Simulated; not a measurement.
NbSiB:
```
NbSiB
1.0
    1.64932    -6.76182     0.00000
    1.64932     6.76182     0.00000
    0.00000     0.00000     3.18652
Si B Nb
2 2 2
Cartesian
  1.64932  -2.73364   0.79663
  1.64932   2.73364   2.38989
  1.64932   0.43859   2.38989
  1.64932  -0.43859   0.79663
  1.64932   5.44192   2.38989
  1.64932  -5.44192   0.79663
```

Relaxed with PBE.

Which orbitals make up the states near the Fermi level in plane-wave PAW PBE?

Within 0.5 eV of the Fermi level: Nb 4d 70 %, Si 3p 12 %, B 2p 11 %. Projections are on Löwdin-orthogonalised atomic valence shells; empty p or d shells of many metals are not among them.

Tabulate the density of states.

States/eV per cell of 6 atoms, in 0.25 eV bins, energy from the Fermi level.

```csv
E (eV),total,Nb 4d,Si 3p,B 2p
-7.85,1.16,0.29,0.18,0.26
-7.60,1.00,0.25,0.14,0.25
-7.35,0.95,0.24,0.12,0.27
-7.10,0.90,0.20,0.14,0.28
-6.85,1.44,0.29,0.26,0.48
-6.60,1.26,0.26,0.27,0.39
-6.35,0.94,0.20,0.25,0.27
-6.10,1.83,0.41,0.66,0.46
-5.85,2.80,0.64,1.03,0.79
-5.60,3.31,0.78,0.94,1.18
-5.35,2.03,0.52,0.55,0.74
-5.10,2.29,0.61,0.57,0.88
-4.85,2.81,0.79,0.59,1.21
-4.60,2.91,0.82,0.78,1.11
-4.35,2.36,0.71,0.63,0.83
-4.10,1.92,0.66,0.40,0.69
-3.85,2.64,1.11,0.47,0.87
-3.60,3.83,1.85,0.54,1.14
-3.35,3.74,1.80,0.61,0.89
-3.10,2.80,1.48,0.53,0.47
-2.85,3.13,1.77,0.68,0.37
-2.60,3.67,1.83,1.07,0.39
-2.35,4.19,2.11,1.23,0.43
-2.10,4.58,2.30,1.42,0.47
-1.85,3.60,2.03,0.98,0.31
-1.60,2.86,1.81,0.66,0.23
-1.35,2.50,1.57,0.60,0.20
-1.10,1.39,0.93,0.27,0.10
-0.85,1.08,0.77,0.15,0.09
-0.60,1.27,0.92,0.14,0.12
-0.35,1.12,0.80,0.12,0.12
-0.10,0.81,0.55,0.11,0.09
0.15,0.88,0.62,0.11,0.09
0.40,1.49,1.03,0.18,0.17
0.65,2.17,1.37,0.29,0.24
0.90,2.94,1.78,0.43,0.32
1.15,2.87,1.73,0.41,0.32
1.40,2.46,1.44,0.33,0.28
1.65,3.20,1.83,0.40,0.41
1.90,4.19,2.26,0.54,0.58
2.15,2.57,1.47,0.32,0.32
2.40,3.51,2.04,0.42,0.40
2.65,3.79,2.24,0.40,0.46
2.90,4.68,2.84,0.49,0.55
3.15,3.69,2.09,0.47,0.43
3.40,4.70,2.42,0.68,0.56
3.65,3.99,1.94,0.59,0.48
3.90,3.52,1.58,0.57,0.45
4.15,3.42,1.37,0.59,0.43
4.40,3.30,1.11,0.64,0.45
4.65,3.23,0.99,0.70,0.51
```

Space group Cmcm. The start of the workflow was typed in or built on a structure type; neither database checked (COD, Materials Project) lists it. Its standing as an ambient phase is unchecked. The PBE relaxation kept the symmetry of its start; its stability against distortions is not shown here. The run is not spin-polarised. Scalar-relativistic: spin–orbit coupling is off unless named, which matters more the heavier the elements.

Potentials: the earlier of the program's two PAW sets.
